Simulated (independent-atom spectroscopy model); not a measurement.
Calculated for a thin film: kinematic factor at the mean atomic weight, Rutherford cross section in the laboratory frame with L'Ecuyer screening, area = atoms × cross section. Energy loss, isotope splitting and nuclear resonances are left out, resolution is ideal, and atoms about as light as the ion give no peak. Conditions: 1.5 MeV ⁴He ions, scattering angle 170°.

Task: Which composition gives this spectrum?

```csv
energy (keV),relative intensity
911,9.6
1302,12.5
1364,100.0
```

In this model the signal per atom, relative to the largest, is 0.0546 for the peak at 911, 0.501 for the peak at 1302, 1.00 for the peak at 1364.

A. Er₄CdS₇
B. Er₂CdS₄
C. Er₂CdS₃
D. Er₂CdS₆

Result: A. Assignments: 911 S, 1302 Cd, 1364 Er. Intensity over signal per atom gives S 9.6/0.0546 ≈ 180, Cd 12.5/0.501 ≈ 25, Er 100.0/1.00 ≈ 100, in the ratio 7 : 1 : 4.
